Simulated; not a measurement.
Phonons of a relaxed structure of Pd by density-functional perturbation theory (low response-accuracy setting, no LO–TO term) at Γ and zone-boundary points with q components 0 or ½ of the primitive reciprocal vectors. Computed with r2SCAN (plane waves to 500 eV, PAW, scalar-relativistic). Γ-centred k-mesh 20×20×20, Fermi–Dirac smearing 0.05 eV. The values are rounded to 5 cm⁻¹; in metals and narrow-gap cells they move by 10 % and more with mesh and smearing.

```xyz
1
Lattice="0.0000 1.9557 1.9557 1.9557 0.0000 1.9557 1.9557 1.9557 0.0000" Properties=species:S:1:pos:R:3 pbc="T T T"
Pd     1.9557     1.9557     1.9557
```

Space group Fm-3m (No. 225), fcc (Cu type).

```
q            wavenumbers (cm⁻¹; i marks imaginary)
-----------  -------------------------------------
Γ                                           0 (×3)
L (½, 0, 0)                          110 (×2), 225
X (½, ½, 0)                          150 (×2), 215
```

No instability shows at these points (nothing beyond 15i cm⁻¹, the threshold used here). Other wavevectors were not sampled, so this does not prove stability.

The calculation was run without spin polarisation, so it does not test whether this functional would make Pd magnetic.
